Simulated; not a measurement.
Monolayer W2N3 (prismatic M2X3-type, P-6m2 in the vacuum cell, 5 atoms) is relaxed with DFT-r²SCAN+D4 with PAW potentials. What in-plane lattice and thickness result?

a = 2.890 Å; 5.13 Å between the outermost nuclei.

Electronic character: metallic. Work function: 7.17 eV. Gap with spin–orbit coupling: none. Bader charges: N -1.55 to -1.16, W +1.93 e.

The layer was typed in or built on a layer type; whether it exists free-standing was not checked. The r²SCAN+D4 relaxation kept the symmetry of its start; its stability against distortions is not shown here. The workflow began spin-polarised and lost its moments. Spin–orbit coupling is left out wherever it is not named.

Potentials: the later of the program's two PAW sets.
